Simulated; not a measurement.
# How far is this MgO from the hull?

Method: DFT PBE, scalar-relativistic, plane waves, PAW. Settings: cutoff 420 eV, Γ-centred meshes spaced at most about 0.3 Å⁻¹ (2π included), Gaussian smearing. No spin polarisation.

Formation energies are uncorrected and refer to the elements' standard structures at the same level (O₂ as a molecule).

All energies are static (0 K, no zero-point motion).

The competitors are the elements and 2 reference phases of this chemical system (from databases or known types: MgO, MgO2), relaxed at the same level; other known phases may be missing.

The candidate was reached from: 4-connected net, two elements alternating.

```cif
data_structure
_symmetry_space_group_name_H-M 'Pmmm'
_symmetry_Int_Tables_number 47
_cell_length_a 2.9792
_cell_length_b 3.2338
_cell_length_c 7.7815
_cell_angle_alpha 90.000
_cell_angle_beta 90.000
_cell_angle_gamma 90.000
_cell_volume 74.97
loop_
_atom_site_label
_atom_site_type_symbol
_atom_site_symmetry_multiplicity
_atom_site_Wyckoff_symbol
_atom_site_fract_x
_atom_site_fract_y
_atom_site_fract_z
_atom_site_occupancy
Mg1 Mg 2 t 0.50000 0.50000 0.17091 1
Mg2 Mg 1 c 0.00000 0.00000 0.50000 1
O1 O 2 s 0.50000 0.00000 0.32431 1
O2 O 1 e 0.00000 0.50000 0.00000 1
```

**Question.** Is it stable, and against what?

**Answer.** Not the lowest form: another structure of the same formula lies lower. Its formation energy is -2.371 eV/atom. The lowest competing phase at this composition is this:

```json
{"phase": "MgO", "space group": "Fm-3m (No. 225)", "source": "Materials Project", "share of atoms": "1.0000", "ΔE_f (eV/atom)": "-2.685"}
```

The candidate lies 0.31 eV/atom above this phase. The candidate matches no cell in the subsets of the Crystallography Open Database and the Materials Project at hand. A phase this far over the hull is unlikely to be made.
